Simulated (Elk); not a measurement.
## Compton profiles of AlV (Cmmm)

```
Al V
1.0
     1.76817   -1.95612    0.00000
     1.76817    1.95612    0.00000
     0.00000    0.00000    4.05441
Al V
1 1
Direct
  0.00000 0.00000 0.00000
  0.50000 0.50000 0.50000
```

Level of theory, where no other is named: LDA, all-electron APW+lo in Elk 11.2.3 with local patches, scalar-relativistic. k mesh 10×10×8, Fermi-Dirac smearing of 0.054 eV, RKmax 7.5. Cell and positions are as listed in the database, not relaxed. The structure is one entry of a database and needn't be the stable phase.

The momentum density of the 22 electrons in bands (cores left out) is summed up to 8 bohr⁻¹ and integrated over planes: J(p) = ∬ ρ(p) d²p⊥, in electrons a cell per bohr⁻¹, impulse approximation, no correlation correction.

Question: What are the directional profiles (Cartesian directions)?

Answer: 

```tsv
p (bohr⁻¹)	J[x]	J[y]	J[z]
0.00	7.551	7.697	7.829
0.25	7.271	7.257	7.448
0.50	6.540	6.479	6.459
0.75	5.311	5.248	5.242
1.00	3.900	3.887	3.938
1.25	3.042	3.073	2.912
1.50	2.408	2.431	2.414
1.75	1.974	2.007	1.989
2.00	1.636	1.599	1.546
2.25	1.278	1.258	1.252
2.50	0.989	1.028	1.029
2.75	0.813	0.818	0.797
3.00	0.661	0.640	0.629
3.25	0.516	0.520	0.531
3.50	0.415	0.429	0.426
3.75	0.351	0.342	0.336
4.00	0.285	0.281	0.289
```

Question: How many electrons have |p| along the first direction under 4 bohr⁻¹?

Answer: Twice the area under J[x] is 20.51 (the cutoff trims the planes, and the coarse grid in p adds an error of a per cent or so) of 22; the rest lies at higher momentum, in the tails that orthogonality to the cores and any tightly bound shells give, or beyond the cutoff.

Keep in mind: this read-out of Elk was held against a second program or published values on a few crystals only; momentum cutoff trims the tails of tight shells; anisotropy of a metal carries mesh noise.

Cost: the Elk run behind this (2 atoms in its input, one SCF iteration) took 79 s on one thread of Arm Neoverse V2. Launch command: `OMP_NUM_THREADS=1 elk`. The host was shared with other jobs.
